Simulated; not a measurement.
**From formation energies to a reaction energy: TiInP**

Computed with DFT PBE, scalar-relativistic, plane waves, PAW. Settings: cutoff 420 eV, Γ-centred meshes spaced at most about 0.3 Å⁻¹, and about 0.25 Å⁻¹ or finer for metals (2π included), Gaussian smearing. No spin polarisation.

The zero of energy is the elements' standard structures at the same level; no fitted shifts are applied. The references include black phosphorus.

Temperature and zero-point effects are left out. The reference form of P is held partly by dispersion forces, which this level lacks.

A trial structure of TiInP (reached from: BaAlSi type (P-6m2); relaxed: space group P-6m2 (No. 187), a = 4.145 Å, c = 4.026 Å) has a formation energy of -0.266 eV/atom. At its composition the lowest mixture among the elements and 10 reference phases computed alike (others may be missing) consists of these:

| phase | source | ΔE_f (eV/atom) |
| --- | --- | --- |
| In (solid) | element | -0.002 |
| TiP (P6_3/mmc) | Materials Project | -1.218 |

The lowest database cell of In (-0.002) lies slightly below the reference, hence the non-zero entry.

Question: Write the balanced decomposition and find its energy per atom, per formula unit and per mole of formula units.

Answer: Balancing Ti, In and P gives TiInP → In + TiP. The left side holds 3 atoms, and the products take 1/3 (In) and 2/3 (TiP) of them. The mixture therefore lies at 1/3 × (-0.002) + 2/3 × (-1.218) = -0.813 eV/atom. The reaction energy is -0.813 − (-0.266) = -0.547 eV/atom. Times 3 atoms that is -1.641 eV per TiInP, and times 96.485 it is -158 kJ per mole of TiInP. Decomposition is downhill, so the trial structure is unstable against this mixture.
